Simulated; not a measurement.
CaZn2P2 in space group P-3m1 (No. 164; Zn on 2d, P on 2d, Ca on 1a), DFT-PBE with PAW potentials, all energies at zero smearing, with the estimated change up to a 700 eV cutoff added, with one set of potentials and settings (totals compare only within such a set). Cell of 5 atoms (2 Zn, 2 P, 1 Ca): -9969.883 eV.

```
element             reference phase  E (eV/atom)
-------  --------------------------  -----------
Zn        C2/m, 3 atoms in the cell   -3319.0295
P         Cmce, 4 atoms in the cell    -755.6743
Ca       Fm-3m, 1 atoms in the cell   -1816.8597
```

Formation energy per atom, worked out: (-9969.883 − 2×(-3319.0295) − 2×(-755.6743) − 1×(-1816.8597))/5 = -0.723 eV/atom (-70 kJ per mol of atoms), at 0 K, without zero-point energy or fitted corrections.

The workflow started from an entry of the Crystallography Open Database (COD). Whether it is the stable phase at ambient conditions was not checked. The cell was relaxed with PBE under the symmetry of its start; its stability against distortions is not shown here. The references are the lowest solids computed at this level, not always the standard phases.

Potentials: the later of the program's two PAW sets.
